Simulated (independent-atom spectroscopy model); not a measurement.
## X-ray reflectivity of Co / Si

Calculated: specular X-ray reflectivity by Parratt recursion with Névot-Croce roughness and Henke factors; no beam divergence or background; θ is the grazing angle of incidence, not 2θ. Photon energy 17479.3 eV; layers from the top.

```
layer  density (g/cm³)  thickness (nm)  roughness of its top (nm)
   Co             8.06              22                       0.85
   Si             2.33       substrate                       0.75
```

```
θ (°)  log₁₀ R
 0.07    -0.01
 0.09    -0.02
 0.11    -0.02
 0.13    -0.03
 0.15    -0.05
 0.17    -0.09
 0.19    -0.34
 0.21    -1.27
 0.23    -0.93
 0.25    -1.73
 0.27    -1.97
 0.29    -1.58
 0.31    -1.93
 0.33    -3.27
 0.35    -2.40
 0.37    -2.21
 0.39    -2.59
 0.41    -3.97
 0.43    -3.03
 0.45    -2.77
 0.47    -3.05
 0.49    -4.14
 0.51    -3.80
 0.53    -3.34
 0.55    -3.46
 0.57    -4.17
 0.59    -4.91
 0.61    -3.97
 0.63    -3.91
 0.65    -4.33
 0.67    -6.31
 0.69    -4.74
 0.71    -4.43
 0.73    -4.63
 0.75    -5.48
 0.77    -5.84
 0.79    -5.06
 0.81    -5.05
 0.83    -5.51
 0.85    -7.46
```

The reflectivity stays below one half from 0.19° on. Away from its ends the grid shows 8 minima deeper than 0.02 in log₁₀ R, and log₁₀ R is -7.5 at 0.85°.
